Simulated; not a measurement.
YN:
```
CELL_PARAMETERS angstrom
      0.00000     2.45311     2.45311
      2.45311     0.00000     2.45311
      2.45311     2.45311     0.00000
ATOMIC_POSITIONS crystal
  Y  0.00000 0.00000 0.00000
  N  0.50000 0.50000 0.50000
```

Relaxed with PBE. Special points in fractions of this cell's reciprocal vectors: Γ (0.000, 0.000, 0.000); X (0.500, 0.000, 0.500); U (0.625, 0.250, 0.625); K (0.375, 0.375, 0.750); L (0.500, 0.500, 0.500); W (0.500, 0.250, 0.750).

### Question
List the band energies nearest the valence-band maximum at these points for PBE with spin–orbit coupling (plane waves, PAW).

### Answer
In eV from the valence-band maximum; about four levels below and three above (degenerate sets whole), none deeper than 8.9 eV; points with the same levels are listed once.

| k | below | above |
|---|---|---|
| Γ | 0.00 0.00 0.00 0.00 | 3.09 3.09 3.09 3.09 |
| X | -0.46 -0.46 -0.37 -0.37 | 0.19 0.19 6.77 6.77 |
| U | -1.62 -1.62 -1.31 -1.31 | 2.43 2.43 6.18 6.18 |
| L | -2.24 -2.24 -2.24 -2.24 | 5.62 5.62 6.27 6.27 |
| W | -1.63 -1.63 -1.50 -1.50 | 3.94 3.94 3.97 3.97 |

Space group Fm-3m (rock salt). The PBE relaxation kept the symmetry of its start. The run is not spin-polarised.

Potentials: the earlier of the program's two PAW sets.
